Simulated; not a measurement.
Candidates compared on computed values. Mass, the two dielectric constants and the optical phonon energy fix how deep a simple donor lies and how strongly polar phonons hold a carrier back.

The reference row is ZnO. Crystals with one conduction valley at Γ, taken as parabolic; one longitudinal optical mode (the highest); isotropic averages.

Computed with a plane-wave PAW program. electron mass: r²SCAN, band-edge curvature, harmonic mean of principal masses; ε∞, ε₀: PBE, linear response, mean over directions (which differ by under 30 %); LO phonon energy: PBE, linear response at the zone centre; gap: HSE06, on its own or a semilocal cell; conduction minimum: r²SCAN, band path. Cells of the HSE06 gaps: the r²SCAN cell for CaF2; its own cell for 4H-GaN, ZnO, 6H-ZnS, BaF2.

Model phases, started by placing the elements on a structure type or from a typed cell, with no claim that they are known: 4H-GaN. Runs started from generated or typed cells of the structure named: CaF2 (for some of its values); ZnO. Not checked to be the ambient phase: 6H-ZnS. Spin–orbit coupling is left out unless named; it moves the gap of 4H-GaN, BaF2 by under 0.05 eV.

```
crystal                    electron mass (mₑ)    ε∞  ε₀ (static)  ħω_LO (meV)  E_g (eV)  conduction minimum
-------------------------  ------------------  ----  -----------  -----------  --------  ------------------
CaF2 (fluorite)                          0.56  2.26         8.73           56      9.45                   Γ
4H-GaN                                   0.17  6.09         10.9           86      3.10                   Γ
ZnO (wurtzite), reference                0.19  5.24         10.9           64      2.51                   Γ
6H-ZnS                                   0.19  5.96         9.38           40      3.30                   Γ
BaF2 (fluorite)                          0.50  2.34         9.12           40      8.74                   Γ
```

The figures follow from the printed values by these rules: polar strength s = 1/ε∞ − 1/ε₀; α = s √(13606 meV × m/ħω_LO); donor depth = 13606 meV × m/ε₀²; radius = 0.0529 nm × ε₀/m.

Problem. Work out polar strength, Fröhlich α, donor depth and donor radius for CaF2.

Solution. 
- s = 1/2.26 − 1/8.73 = 0.3279
- α = 0.3279 × √(13606 × 0.56/56) = 3.8
- donor depth: 13606 × 0.56/8.73² = 100 meV
- donor radius: 0.0529 × 8.73/0.56 = 0.82 nm

Problem. Put the candidates in order of Fröhlich α, weakest coupling first.

Solution. The same steps for every row:

```csv
crystal,1/ε∞ − 1/ε₀,Fröhlich α,donor depth (meV),donor radius (nm)
CaF2 (fluorite),0.3279,3.8,100,0.82
4H-GaN,0.07246,0.38,19,3.4
"ZnO (wurtzite), reference",0.09910,0.63,22,3.0
6H-ZnS,0.06118,0.49,29,2.6
BaF2 (fluorite),0.3177,4.1,82,0.96
```

Ranking by Fröhlich α, weakest coupling first: 4H-GaN (0.38 ± 0.039), 6H-ZnS (0.49 ± 0.061), ZnO (0.63 ± 0.058), CaF2 (3.8 ± 0.29) ≈ BaF2 (4.1 ± 0.31). The ± follows from allowances picked for this note (electron mass 12 %, ε∞ 3 %, ε₀ 4 %, LO phonon energy 3 %), carried to first order and added in quadrature. It leaves out PBE's own error: PBE closes too much of the gap and so overestimates ε∞, strongly in ZnO, which makes α too small there; ≈ joins neighbours closer than their two ± added in quadrature. On this figure 2 of 4 candidates do clearly better than the reference.

With several polar modes the single highest one understates α. Where the radius is under about 1.5 nm the hydrogenic model fails. HSE06 gaps come from coarse meshes and special points. Where several phases of a formula are at hand, those over 0.1 eV/atom above the lowest were not drawn (by r²SCAN where it compared them, else by the largest value; a layered or molecular lowest phase counts only with a dispersion term); other phases could lie lower still. Crystals of Pb, Bi, Tl or Hg, those whose gap spin–orbit coupling moves by over 0.3 eV, and those of Te, I or Sb with no such test at hand were not drawn. The rows are a sample and no shortlist: familiar crystals first, some related and some not, whatever their agreement with measurement; tables with many equal figures were not kept. Limits of the draw: one valley at Γ, gap over 0.5 eV, mass under 2 mₑ, ε₀ under 80 and over 1.02 ε∞; for ε, a gap over 0.5 eV at its level, values under 300, no layered crystals; for masses, a gap over 0.6 eV at their level; no unfamiliar magnets, and cubic perovskites only if shown or known to be stable. As a rule kept out of such tables: 4f compounds, open-shell compounds run without a Hubbard term, cells found unstable in the tests at hand, cells close to a higher symmetry, and runs set to a pressure or over 12 % in volume from the crystal's fullest run.
